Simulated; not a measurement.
CuCl$_{2}$:
```
CuCl2
1.0
    4.07418     1.64267     0.00000
   -4.07418     1.64267     0.00000
   -2.94354     0.00000     6.04443
Cu Cl
1 2
Cartesian
  0.00000   0.00000   0.00000
 -2.18811   1.64267   4.67623
 -0.75543   1.64267   1.36820
```

Relaxed with PBE. Special points in fractions of this cell's reciprocal vectors: Γ (0.000, 0.000, 0.000); C (0.300, 0.300, 0.000); C2 (-0.300, 0.700, 0.000); Y2 (-0.500, 0.500, 0.000); M2 (-0.500, 0.500, 0.500); D (-0.274, 0.726, 0.500); D2 (0.274, 0.274, 0.500); A (0.000, 0.000, 0.500); L2 (0.000, 0.500, 0.500); V2 (0.000, 0.500, 0.000).

Problem. List the band energies nearest the Fermi level at these points for PBE (plane waves, PAW).

Solution. In eV from the Fermi level; about four levels below and three above (degenerate sets whole), none deeper than 8.9 eV; points with the same levels are listed once.

```json
[
 {"k": "Γ", "below": "-1.91 -1.89 -1.69 -0.97", "above": "0.41 3.83 5.32"},
 {"k": "C", "below": "-2.00 -1.78 -1.39 -1.25", "above": "0.26 4.94 6.03"},
 {"k": "Y2", "below": "-1.98 -1.89 -1.61 -0.95", "above": "0.42 5.35 5.95"},
 {"k": "M2", "below": "-2.15 -1.89 -1.58 -1.07", "above": "0.35 5.90 6.34"},
 {"k": "D", "below": "-1.93 -1.40 -1.05 -0.06", "above": "5.28 5.79 7.95"},
 {"k": "A", "below": "-2.06 -1.91 -1.65 -0.96", "above": "0.36 4.85 5.48"},
 {"k": "L2", "below": "-1.99 -1.58 -0.92 -0.03", "above": "5.17 5.71 8.04"},
 {"k": "V2", "below": "-1.99 -1.94 -1.60 -0.95", "above": "0.37 4.58 5.35"}
]
```

Space group C2/m. The workflow started from an entry of the Crystallography Open Database (COD). Its standing as an ambient phase is unchecked. Symmetry was held in the PBE relaxation; whether a distortion lowers the energy is not shown. No spin polarisation was allowed. The volume lies over 15 % above that of the usual cell of this phase: another minimum, or an error of the functional. A crystal of weakly bound chains computed without a dispersion correction: the cell and the soft elastic constants depend strongly on that. Without spin polarisation and U, an open-shell compound can come out a false metal.

Potentials: the later of the program's two PAW sets.
